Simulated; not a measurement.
CdIn$_{2}$Te$_{4}$:
```
CdIn2Te4
1.0
   -3.18068     3.18068     6.29058
    3.18068    -3.18068     6.29058
    3.18068     3.18068    -6.29058
Cd In Te
1 2 4
Direct
  0.00000   0.00000   0.00000
  0.50000   0.50000   0.00000
  0.25000   0.75000   0.50000
  0.40885   0.90397   0.04057
  0.09603   0.13661   0.50488
  0.86339   0.36828   0.95943
  0.63172   0.59115   0.49512
```

Relaxed with r²SCAN. Special points in fractions of this cell's reciprocal vectors: Γ (0.000, 0.000, 0.000); X (0.000, 0.000, 0.500); P (0.250, 0.250, 0.250); N (0.000, 0.500, 0.000); M (0.500, 0.500, -0.500); S (0.314, 0.686, -0.314); S0 (-0.314, 0.314, 0.314); R (-0.128, 0.128, 0.500); G (0.500, 0.500, -0.128).

List the band energies nearest the valence-band maximum at these points for DFT-r²SCAN with spin–orbit coupling with PAW potentials.

In eV from the valence-band maximum; about four levels below and three above (degenerate sets whole), none deeper than 8.9 eV; points with the same levels are listed once.

| k | below | above |
|---|---|---|
| Γ | -0.07 -0.07 0.00 0.00 | 1.08 1.08 1.88 1.88 |
| X | -0.68 -0.68 -0.62 -0.62 | 1.39 1.39 1.55 1.55 |
| P | -0.84 -0.82 -0.81 -0.73 | 1.66 1.71 1.95 |
| N | -1.16 -1.16 -0.73 -0.73 | 2.35 2.35 2.66 2.66 |
| M | -1.10 -1.10 -1.01 -1.01 | 1.60 1.60 1.61 1.61 |
| S | -1.03 -0.96 -0.80 -0.73 | 1.96 2.05 2.50 |
| R | -0.90 -0.80 -0.72 -0.68 | 1.60 1.67 1.79 |

Space group I-4. The workflow started from a Materials Project entry (that database holds measured and hypothetical structures alike); the Crystallography Open Database files this formula in space group No. 82, but the cells were not matched. Its standing as an ambient phase is unchecked. The r²SCAN relaxation kept the symmetry of its start; whether a distortion lowers the energy is not shown.

Potentials: the later of the program's two PAW sets.
